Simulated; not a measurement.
InP (wurtzite), relaxed with PBE (plane waves, PAW): a = 4.2066 Å, b = 4.2066 Å, c = 6.9024 Å, α = 90.00°, β = 90.00°, γ = 120.00°.

- gap (eV) = 0.50
- ΔH_f (eV/atom) = -0.24
- B₀ by P(V) fit (GPa) = 59.2
- electron conductivity mass (mₑ) = 0.043

Q: The same phase is relaxed and computed with PBEsol in the same code. What are the cell and these values now?

A: a = 4.149 Å, b = 4.149 Å, c = 6.809 Å, α = 90.00°, β = 90.00°, γ = 120.00°.

* **gap (eV)**: 0.64
* **ΔH_f (eV/atom)**: -0.21
* **B₀ by P(V) fit (GPa)**: 66.5
* **electron conductivity mass (mₑ)**: 0.053

Not the usual ambient phase: InP, wurtzite. All cells were relaxed under the symmetry of their starts (and spin orders); stability against distortions was not tested throughout. Spin–orbit coupling is left out wherever it is not named.

Potentials: the later of the program's two PAW sets.

The program is a plane-wave DFT code.

Formation energies count from the lowest solids of the elements computed at the same level, not from gases.
